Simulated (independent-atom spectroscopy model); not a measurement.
## Neutron scattering length density of CeSnPd

Material: CeSnPd, density 8.564 g/cm³ (from a cell in the Crystallography Open Database). Computed from tabulated neutron scattering lengths and cross sections; absorption goes as the wavelength, and magnetic scattering is left out.

Input settings:

```yaml
task: "neutron"
elements: ["Ce", "Sn", "Pd"]
counts: [1, 1, 1]
density: 8.564   # g/cm^3
wavelength: 1.798   # A
hydrogen: "none present"
```

Wavelength 1.798 Å.

```
Scattering length density                                : 2.40 × 10⁻⁶ Å⁻²
Critical q                                               : 0.0110 Å⁻¹
Absorption coefficient                                   : 0.115 cm⁻¹
Incoherent coefficient                                   : 0.00162 cm⁻¹
N × coherent cross section (no crystal structure)        : 0.172 cm⁻¹
1/e length, absorption and incoherent                    : 85.6 mm
X-ray scattering length density at Cu Kα (rₑNΣf₁, Henke) : 60.7 × 10⁻⁶ Å⁻²
```
